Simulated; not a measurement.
AlGa3N4 in space group P3m1 (No. 156; Pearson symbol hP8), DFT-PBEsol with PAW potentials. The conduction-band minimum lies at Γ, with 1 equivalent valley. Second derivatives d²E/dk² of the lowest band at one valley (eV·Å²), along Cartesian directions:

| direction | d²E/dk² |
|---|---|
| [100] | 37.32 |
| [010] | 37.33 |
| [001] | 38.92 |
| [110] | 37.33 |
| [101] | 38.13 |
| [011] | 38.13 |

Problem. Find the principal effective masses, the density-of-states mass and the conductivity mass.

Solution. Off-diagonal terms follow from H_xy = H[110] − (H_xx + H_yy)/2, and m*/mₑ = 7.620 eV·Å² over each eigenvalue: 0.20, 0.20, 0.20. One valley's DOS mass (m₁m₂m₃)^(1/3) = 0.20, conductivity mass 3/(Σ 1/mᵢ) = 0.20 mₑ.

Problem. What effective density of states Nc follows at 300 K for parabolic valleys?

Solution. Nc = 2.509e19 × 1 × (0.20)^(3/2) ≈ 2.2e18 cm⁻³.

Problem. With the computed static dielectric constant 9.96 (mean of the diagonal), estimate a hydrogenic donor's binding energy and radius.

Solution. E = 13.606 eV × 0.20/9.96² ≈ 27 meV; a = 0.529 Å × ε/m* ≈ 26 Å. Semilocal masses tend to be too small when the gap is underestimated.

The start of the workflow was typed in or built on a structure type; neither database checked (COD, Materials Project) lists it. Whether it is the stable phase at ambient conditions was not checked. The PBEsol relaxation kept the symmetry of its start; whether a distortion lowers the energy is not shown. Spin–orbit coupling is left out wherever it is not named.

Potentials: the earlier of the program's two PAW sets. The files were generated under PBE; for other functionals the program regenerates the frozen cores, and for LDA and PBEsol the local potential too.
